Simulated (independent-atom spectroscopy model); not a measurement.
# Electron backscattering and penetration of SmGa₃Ag

Material: SmGa₃Ag, density 8.018 g/cm³ (from a DFT-relaxed cell). Monte Carlo simulation with 6000 electron tracks, free-atom Dirac elastic cross sections and the Joy-Luo stopping power; no straggling, secondaries or channelling.

Beam tilt 0° from the normal.

```
beam (keV)  backscatter coefficient  mean exit energy / beam energy  depth holding 99 % of tracks (nm)  median deposition depth (nm)  radius holding 90 % of exits (nm)
         7                     0.36                            0.72                                220                            67                                110
        10                     0.37                            0.72                                390                           120                                210
        50                     0.38                            0.73                               5400                          1600                               2900
```

Run: 1.7 s of CPU time on 1 thread of Intel(R) Xeon(R) Processor @ 2.60GHz (shared host), peak memory 0.87 GiB.
